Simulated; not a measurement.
**Cu₂SnHgS₄: settings compared**

Input:

```yaml
crystal:
  lattice:
    - [0.0, 5.59769, 0.0]
    - [5.59769, 0.0, 0.0]
    - [2.798845, 2.798845, -5.447409]
  atoms:
    - { symbol: Hg, position: [0.0, 0.0, 0.0] }
    - { symbol: Sn, position: [0.5, 0.5, 0.0] }
    - { symbol: Cu, position: [0.25, 0.75, 0.5] }
    - { symbol: Cu, position: [0.75, 0.25, 0.5] }
    - { symbol: S, position: [0.60342, 0.60342, 0.27356] }
    - { symbol: S, position: [0.39658, 0.87698, 0.72644] }
    - { symbol: S, position: [0.12302, 0.12302, 0.27356] }
    - { symbol: S, position: [0.87698, 0.39658, 0.72644] }
  symmetry: { tolerance: 0.0003 }
kpoints:
  mp_grid: { grid: [4, 4, 4], shift: [0, 0, 0] }
magnetization:
  spin_polarized: false
scf:
  occupations: { method: fermi_dirac }
hamiltonian:
  pseudopotentials: { kind: paw }
  xc: pbe
basis:
  ecutwfc: 420
output:
  forces: true
  stress: true
  eigenvalues: true
```

The command:

```bash
dft run input.yaml --threads 1 --pin off --max-ram 2560MiB --backend cpu --events-out ev --progress --plain --runs-dir out
```

Origin of the cell: a database entry, scaled a little.

The smearing width isn't typed, so it takes its default of 0.1 eV.

Output of this run (shortened):

```
SCF iter   1: F=—  HF=-36698.547713 eV  Δρ=1.15e-3  dr2=1.75e-3  defer=4
SCF iter   2: F=—  HF=-36698.549038 eV  Δρ=1.40e-3  dr2=1.91e-3  defer=4
SCF iter   3: F=—  HF=-36698.548732 eV  Δρ=2.67e-4  dr2=1.05e-4  defer=5
SCF iter   4: F=—  HF=-36698.548917 eV  Δρ=9.34e-5  dr2=1.43e-5  defer=1
SCF iter   5: F=—  HF=-36698.548898 eV  Δρ=4.67e-5  dr2=3.73e-6  defer=1
SCF iter   6: F=—  HF=-36698.548899 eV  Δρ=1.08e-5  dr2=2.67e-7  defer=1
SCF iter   7: F=—  HF=-36698.548899 eV  Δρ=1.06e-5  dr2=1.45e-7
SCF iter   8: F=-36698.548899 eV  HF=-36698.548899 eV  Δρ=1.05e-6  dr2=2.43e-9
SCF 1 converged in 8 iterations: F = -36698.548899 eV  dr2 = 2.43e-9
SCF converged after 8 iterations
Free energy (F): -36698.548899 eV
Harris-Foulkes:  -36698.548899 eV  (|F-HF|=4.44e-10)
Internal energy: -36698.534493 eV  (E = F + TS)
E sigma→0 (E₀):  -36698.541696 eV
Entropy (-TS):   -0.014406 eV (-1.801 meV/atom)
Fermi energy:    8.779935 eV
--- Per-component energies (eV) ---
  E_band       = -1589.507007
  E_kinetic    = 1818.537779
  E_local      = -16226.404053  (includes V_loc(G=0)·N_el)
  E_nonlocal   = 952.001201
  E_hartree    = 7275.777675
  E_xc         = -1166.802363
  E_vxc        = -934.697148  (∫ρ·V_xc dr)
  E_paw        = -19825.312530  (= ΣΔE_a)
  E_vpaw       = -1750.502814  (= ΣTr[D̂ρ^β])
  E_aug_tail   = 0.001487  (compensation charges beyond the density's cutoff)
  E_ewald      = -9526.333688
  E_smearing   = -0.014406  (= −TS)
  Σ components = -36698.548899   (vs F -36698.548899, Δ=0.00e0)
--- Forces (eV/Å), atoms counted from 1 ---
  atom   1  Hg     0.000000     0.000000     0.000000
  atom   2  Sn     0.000000     0.000000     0.000000
  atom   3  Cu     0.000000    -0.000000     0.000000
  atom   4  Cu     0.000000     0.000000     0.000000
  atom   5  S      0.111008     0.111008    -0.622577
  atom   6  S      0.111008    -0.111008     0.622577
  atom   7  S     -0.111008    -0.111008    -0.622577
  atom   8  S     -0.111008     0.111008     0.622577
  max |Σ_I F_I| component: 1.11e-16 eV/Å
--- Stress (GPa, compression-positive) ---
        2.403385       0.000000       0.000000
        0.000000       2.403385       0.000000
        0.000000       0.000000       3.122570
  P = ⅓ Tr σ = 2.6431 GPa (26.431 kbar)
```

The same input was run again with these changes:

1. `magnetization` { spin_polarized: false } → { spin_polarized: true } (starts: small); typed moments: Hg1 0.2, Sn2 0.2, Cu3 0.2, Cu4 0.2, S5 0.2, S6 0.2, S7 0.2, S8 0.2
2. `hamiltonian.xc` pbe → pbesol
3. `scf.algorithm` default → direct_min; `kpoints.mp_grid.shift` [0, 0, 0] → [0.5, 0.5, 0.5]; `scf.initial_density.chi_scale` default → 0.1
4. `scf.occupations` { method: fermi_dirac } → { method: gaussian, width: 5.0 }; `scf.max_iter` default → 100

| run | end | SCF iterations | P (GPa) | max force component (eV/Å) | moment (μB) | ΔE(σ→0) (meV/atom) |
| --- | --- | --- | --- | --- | --- | --- |
| base | converged | 8 | 2.64 | 0.623 | – | 0 |
| 1 | converged | 17 | 2.64 | 0.623 | 0.00 | 0.00 |
| 2 | converged | 9 | -1.05 | 0.644 | – | – |
| 3 | converged | 7 | 2.61 | 0.626 | – | -0.29 |
| 4 | converged | 10 | 20.38 | 1.524 | – | 543.76 |

Energies are compared only where functional, datasets, charge and starting cell are the same.

Not properties of the system: run 4 (a smearing of electronvolts).


Run 1: a starting moment was lost.
Run 3: the k mesh keeps only part of the crystal's symmetry.
Run 4: wide smearing.

Time of the base run: 9.5 s on 1 thread of Arm Neoverse V2, on a shared host, peak memory 0.44 GiB, from the program's own first density.
